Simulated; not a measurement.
Relaxed YN (rock salt):

```
YN
1.0
    0.00000     4.85611     4.85611
    2.42806     2.42806     4.85611
    2.42806     2.42806     0.00000
Y N
2 2
Cartesian
  2.42806   7.28417   7.28417
  2.42806   4.85611   4.85611
  0.00000   0.00000   0.00000
  2.42806   4.85611   7.28417
```

The atoms are displaced by Q × the pattern below (from a DFPT mode at X = (0.5, 0.5, 0.0), largest move 1; Q in Å), at fixed cell. (q is in reciprocal vectors of the primitive cell; the cell shown is doubled to hold the pattern.)

| atom | x | y | z |
|---|---|---|---|
| Y1 | 0.000 | 0.000 | -1.000 |
| Y2 | 0.000 | 0.000 | 1.000 |
| N3 | 0.000 | 0.000 | 0.558 |
| N4 | 0.000 | 0.000 | -0.558 |

All values below come from PBEsol (plane waves to 420 eV, PAW, scalar-relativistic). k mesh 12×12×12 (Γ-centred), Fermi-Dirac smearing 0.05 eV. The energy includes the smearing's −TS. The relaxation of YN began in Pnma and ended in this group. YN is run without spin polarisation. YN was relaxed with its symmetry unable to fall. The zero of ΔE is the undisplaced structure.

```csv
Q (Å),ΔE (meV/cell)
-0.100,194.8
-0.067,84.8
-0.033,20.9
0.000,0.0
0.033,20.9
0.067,84.8
0.100,194.8
```

Task: Which DFPT wavenumber at X = (0.5, 0.5, 0.0) belongs to this mode?
(A) 234 cm⁻¹
(B) 278 cm⁻¹
(C) 443 cm⁻¹
(D) 164 cm⁻¹

Result: A, 234 cm⁻¹. The curvature of the scan gives 234 cm⁻¹

(For displaced atoms, the force is minus the slope of the energy, and its curvature is a force constant, which sets phonon frequencies.)
